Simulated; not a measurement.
# RbGaBP2HO9: Field gradients at the nuclei

The cell is a computed structure from the Materials Project (it need not be an observed phase).

```cif
data_RbGaBP2HO9
_symmetry_space_group_name_H-M 'P2_1/c'
_symmetry_Int_Tables_number 14
_cell_length_a 9.3489
_cell_length_b 8.3675
_cell_length_c 9.5540
_cell_angle_alpha 90.000
_cell_angle_beta 102.946
_cell_angle_gamma 90.000
loop_
_atom_site_label
_atom_site_type_symbol
_atom_site_symmetry_multiplicity
_atom_site_Wyckoff_symbol
_atom_site_fract_x
_atom_site_fract_y
_atom_site_fract_z
Rb Rb 4 e 0.3101 0.8934 0.9397
Ga Ga 4 e 0.7037 0.8451 0.4346
B B 4 e 0.1661 0.5553 0.8019
H H 4 e 0.1049 0.5676 0.9983
P17 P 4 e 0.4292 0.4376 0.7915
P21 P 4 e 0.0827 0.2363 0.7775
O25 O 4 e 0.4193 0.3398 0.9232
O29 O 4 e 0.1498 0.1278 0.6827
O31 O 4 e 0.3979 0.1585 0.1525
O33 O 4 e 0.1908 0.9549 0.4610
O37 O 4 e 0.3111 0.9248 0.2711
O41 O 4 e 0.9154 0.2998 0.2499
O45 O 4 e 0.1498 0.2861 0.4356
O49 O 4 e 0.4220 0.0145 0.6976
O53 O 4 e 0.0885 0.0863 0.2319
```

One atom of each set is listed.

All values are calculated (DFT, r2SCAN, plane waves and PAW, scalar-relativistic, 500 eV cutoff, Γ-centred 3×3×3 k-points, Fermi–Dirac smearing 0.02 eV), not measured.

C_Q = eQV_zz/h, which is 24.18 MHz for Q = 1 b and V_zz = 10²¹ V/m²; η = (V_xx − V_yy)/V_zz.

Rb-87: I = 3/2, Q = 133.5 mb; ⁶⁹Ga: I = 3/2, Q = 171.0 mb; 11B: I = 3/2, Q = 40.59 mb; H-2: I = 1, Q = 2.858 mb; ¹⁷O: I = 5/2, Q = -25.58 mb. Q values from Pyykkö, Mol. Phys. 116, 1328 (2018).

(1) What field gradients does the calculation give at each kind of site?

## Answers

(1) 

```
site  atoms                                                          first shell  V_xx, V_yy, V_zz (10²¹ V/m²)     η  C_Q (MHz)
  Rb      4                                                  10 O at 2.93–3.24 Å            -0.23, -2.59, 2.82  0.84       9.11
  Ga      4                                                   6 O at 1.92–2.08 Å             0.72, 1.81, -2.53  0.43      -10.5
   B      4                                                   4 O at 1.46–1.49 Å            0.078, 0.16, -0.24  0.35     -0.234
   H      4                                                        1 O at 0.97 Å            -1.98, -2.25, 4.23  0.07      0.292
 P17      4                                                   4 O at 1.51–1.58 Å            -1.16, -1.78, 2.94  0.21          –
 P21      4                                                   4 O at 1.51–1.56 Å             0.95, 2.25, -3.21  0.41          –
 O25      4       1 P at 1.52 Å, 1 Ga at 1.97 Å, angle 135°; also 1 Rb at 3.23 Å            -3.19, -6.69, 9.88  0.36      -6.11
 O29      4       1 P at 1.51 Å, 1 Ga at 1.97 Å, angle 135°; also 1 Rb at 3.24 Å            -2.77, -6.98, 9.74  0.43      -6.02
 O31      4  1 P at 1.52 Å, 1 Ga at 1.92 Å, angle 142°; also 2 Rb at 3.00–3.08 Å           -3.48, -6.99, 10.47  0.33      -6.48
 O33      4    1 H at 0.97 Å, 1 B at 1.49 Å, 1 Ga at 2.08 Å; also 1 Rb at 3.14 Å          -0.41, -12.28, 12.69  0.93      -7.85
 O37      4   1 B at 1.46 Å, 1 P at 1.58 Å, angle 123°; also 2 Rb at 3.11–3.17 Å           -2.11, -9.04, 11.15  0.62      -6.90
 O41      4        1 B at 1.46 Å, 1 P at 1.56 Å, angle 130°; also 1 Rb at 2.94 Å           -3.47, -8.46, 11.94  0.42      -7.38
 O45      4       1 P at 1.51 Å, 1 Ga at 1.96 Å, angle 130°; also 1 Rb at 3.07 Å            -2.73, -6.81, 9.54  0.43      -5.90
 O49      4       1 P at 1.51 Å, 1 Ga at 1.92 Å, angle 136°; also 1 Rb at 2.93 Å           -3.66, -6.42, 10.07  0.27      -6.23
 O53      4                             1 B at 1.47 Å, 1 P at 1.55 Å, angle 134°           -4.04, -8.26, 12.30  0.34      -7.61
```

At H V_zz points along its bond to O (within 1°).

P has no stable isotope with a ground-state quadrupole moment in the table, so no C_Q is given.

The largest force is 0.3 eV/Å, so the atoms aren't at the calculated equilibrium and relaxing them would move these values. Without spin–orbit coupling (the program notes it for Rb) the gradients can shift by some per cent, and by up to a factor of two, as the program warns. Where η is near 1 the sign of V_zz means little.

The run took 10 min of wall time (10 min of CPU time) and 2.8 GiB at its peak, on 1 thread of Arm Neoverse V1 (aarch64; 8 cores open to the job, memory cap 3.0 GiB, no GPU), a shared host with a load of 0.6 a core.
